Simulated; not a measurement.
According to PBEsol in a plane-wave PAW code, Ti₂N in the anti-rutile structure (P4_2/mnm) relaxes to a = 4.902 Å, c = 3.003 Å. N has 6 nearest neighbours from 2.06 Å (octahedral). Its formation energy from the elements is -1.46 eV/atom, with no fitted shifts.

Electronic character: metallic (no gap).

An equation-of-state fit gives a bulk modulus of 218 GPa. The relaxed-ion elastic constants in GPa are C11 = 323, C12 = 206, C13 = 115, C33 = 456, C44 = 149, C66 = 164. The elastic constants imply a Debye temperature near 723 K. The highest mode at Γ lies at 81.2 meV.

The workflow started from a Materials Project entry (that database holds measured and hypothetical structures alike); the Crystallography Open Database files this formula in space group No. 136, but the cells were not matched. Whether it is the stable phase at ambient conditions was not checked. Symmetry was held in the PBEsol relaxation; of distortions, only those at the zone centre were tested. No spin polarisation was allowed. As this level gives no gap, shear constants depend on the k-mesh and smearing (Fermi–Dirac, 0.1 eV here). The references are the lowest solids computed at this level, not always the standard phases (solids in place of the gases).

Potentials: the later of the program's two PAW sets.
